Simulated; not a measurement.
Te2Pt in space group P-3m1 (No. 164; Te on 2d, Pt on 1a) at seven volumes, plane-wave PAW r²SCAN+D4, shape and atoms relaxed at each. One row is withheld.

| V (Å³/atom) | P (GPa) |
|---|---|
| 22.848 | 6.61 |
| 23.601 | 3.67 |
| 24.355 | ? |
| 25.108 | 0.00 |
| 25.861 | -0.96 |
| 26.614 | -1.49 |
| 27.367 | -1.61 |

Problem. Fit the shown pressures and predict the withheld one.

Solution. P = (3/2)B₀(x^(7/2) − x^(5/2))[1 + (3/4)(B′ − 4)(x − 1)] with x = (V₀/V)^(2/3). Least squares on the six rows gives V₀ = 25.107 Å³/atom, B₀ = 39.2 GPa, B′ = 14.02. At V = 24.355, x = 1.0205 and P = 1.46 GPa. The run itself gave 1.56 GPa.

The cell was relaxed with r²SCAN+D4 under the symmetry of its start; of distortions, only those at the zone centre were tested. The run is not spin-polarised. Spin–orbit coupling is left out wherever it is not named.

Potentials: the later of the program's two PAW sets.
